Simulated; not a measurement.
NaMgF3:
```
NaMgF3
1.0
    3.83064     0.00000     0.00000
    0.00000     3.83064     0.00000
    0.00000     0.00000     3.83064
Na Mg F
1 1 3
Direct
  0.00000   0.00000   0.00000
  0.50000   0.50000   0.50000
  0.50000   0.50000   0.00000
  0.00000   0.50000   0.50000
  0.50000   0.00000   0.50000
```

x, y and z are the axes in which the lattice vectors are written.

Problem. Give the high-frequency dielectric tensor and the Born effective charge tensors of the independent atoms from DFPT, LDA in a plane-wave PAW code.

Solution. 
ε∞:
```
1.99  0.00  0.00
0.00  1.99  0.00
0.00  0.00  1.99
```
Z* of atom 1 (Na), rows: field, columns: displacement, in e:
```
1.14  0.00  0.00
0.00  1.14  0.00
0.00  0.00  1.14
```
Z* of atom 2 (Mg), rows: field, columns: displacement, in e:
```
1.90  0.00  0.00
0.00  1.90  0.00
0.00  0.00  1.90
```
Z* of atom 3 (F), rows: field, columns: displacement, in e:
```
-0.89   0.00   0.00
 0.00  -0.89   0.00
 0.00   0.00  -1.26
```

Space group Pm-3m (cubic perovskite). The workflow started from a Materials Project entry (that database holds measured and hypothetical structures alike); the Crystallography Open Database copy checked does not list it. COD files the formula under space group No. 62, so this cell is another polymorph or a model. Its standing as an ambient phase is unchecked. The LDA relaxation kept the symmetry of its start. At this level the phase is dynamically unstable (imaginary phonons).

Potentials: the later of the program's two PAW sets.
